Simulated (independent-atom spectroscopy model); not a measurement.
**Microprobe k-ratios of Na₂CdCl₄**

Material: Na₂CdCl₄, density 3.033 g/cm³ (from a DFT-relaxed cell). Simulated microprobe data: single-scattering Monte Carlo (8000 tracks, Dirac elastic cross sections, Joy-Luo stopping), k-ratios against notional pure-element standards, absorption on the way out, no fluorescence or Coster-Kronig feeding. H to Be give no line.

Beam 10 keV at normal incidence, take-off angle 52.5°.

```
 line  mass share (%)  k-ratio  k / mass fraction  escaping fraction  mean depth (nm)
Na Kα            15.3    0.125               0.82               0.67              300
Cd Lα            37.4    0.305               0.81               0.92              250
Cl Kα            47.2    0.493               1.04               0.95              260
```

Run: 0.47 s of CPU time on 1 thread of Intel(R) Xeon(R) Processor @ 2.60GHz (shared host), peak memory 0.87 GiB. The time includes the standards where they had not yet been cached.
